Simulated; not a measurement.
Task: B2O3 in space group P3_121 (No. 152; B on 6c, O on 6c, O on 3a) is relaxed with r²SCAN (plane waves, PAW). What lattice parameters of the conventional cell result?

Result: a = 4.344 Å, c = 8.393 Å.

Task: Give the free coordinates with the occupied sites.

Result: In one choice of origin and axes:

| atom | site | symmetry | x | y | z |
|---|---|---|---|---|---|
| B | 6c | 1 | 0.3973 | 0.1676 | 0.1086 |
| O | 6c | 1 | 0.1439 | 0.5459 | 0.4620 |
| O | 3a | .2. | 0.1598 | 0.1598 | 0.0000 |

Task: Is it a metal or does it have a gap at this level?

Result: A gap of 7.35 eV, indirect.

The workflow started from a Materials Project entry (that database holds measured and hypothetical structures alike); the Crystallography Open Database files this formula in space group No. 152, but the cells were not matched. Whether it is the stable phase at ambient conditions was not checked. The r²SCAN relaxation kept the symmetry of its start; whether a distortion lowers the energy is not shown.

Potentials: the later of the program's two PAW sets.
